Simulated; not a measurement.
NaCl (CsCl type, Pm-3m) under volume change, r²SCAN in a plane-wave PAW code, scaled uniformly.

```tsv
V (Å³/atom)	E − E(relaxed) (meV/atom)	P (GPa)	gap on the k-mesh (eV)
18.858	18.5	3.47	5.30
19.479	7.7	2.11	5.16
20.101	1.8	0.96	5.03
20.723	0.0	0.00	4.91
21.344	1.6	-0.81	4.80
21.966	6.1	-1.49	4.70
22.588	13.1	-2.07	4.61
```

What does a third-order Birch–Murnaghan fit give for V₀, B₀ and B′?

V₀ = 20.72 Å³/atom, B₀ = 29.4 GPa, B′ = 4.7.

How does the gap respond to pressure near equilibrium?

dE_g/d ln V ≈ -3.8 eV, so dE_g/dP = −(dE_g/d ln V)/B₀ ≈ 130 meV/GPa (for the gap sampled on this mesh).

This is a known high-pressure phase of the composition, computed here at zero pressure and temperature. Symmetry was held in the r²SCAN relaxation. At this level the phase is dynamically unstable (imaginary phonons).

Potentials: the later of the program's two PAW sets.
